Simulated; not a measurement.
HfS2:
```
CELL_PARAMETERS angstrom
      3.63732     0.00000     0.00000
     -1.81866     3.15001     0.00000
      0.00000     0.00000     5.96348
ATOMIC_POSITIONS crystal
  Hf 0.00000 0.00000 0.00000
  S  0.33333 0.66667 0.24053
  S  0.66667 0.33333 0.75947
```

Relaxed with r²SCAN+D4. Special points in fractions of this cell's reciprocal vectors: Γ (0.000, 0.000, 0.000); M (0.500, 0.000, 0.000); K (0.333, 0.333, 0.000); A (0.000, 0.000, 0.500); L (0.500, 0.000, 0.500); H (0.333, 0.333, 0.500).

Problem. List the band energies nearest the valence-band maximum at these points for DFT-r²SCAN+D4 with PAW potentials.

Solution. In eV from the valence-band maximum; about four levels below and three above (degenerate sets whole), none deeper than 8.9 eV; points with the same levels are listed once.

```json
[
 {"k": "Γ", "below": "-2.93 -2.93 -0.11 -0.11 -0.04", "above": "2.29 2.29 3.02"},
 {"k": "M", "below": "-2.60 -2.51 -1.93 -1.39", "above": "1.57 4.39 4.45"},
 {"k": "K", "below": "-3.61 -3.61 -2.17 -2.17 -1.74", "above": "2.93 4.06 4.06"},
 {"k": "A", "below": "-2.89 -2.89 -1.76 -0.22 -0.22", "above": "2.25 2.25 3.33"},
 {"k": "L", "below": "-2.74 -2.39 -1.17 -0.95", "above": "1.43 4.38 4.50"},
 {"k": "H", "below": "-3.78 -3.78 -2.22 -1.87 -1.87", "above": "3.12 3.76 3.76"}
]
```

Space group P-3m1 (CdI2 type). Symmetry was held in the r²SCAN+D4 relaxation. The run is not spin-polarised. Spin–orbit coupling is left out wherever it is not named.

Potentials: the later of the program's two PAW sets.
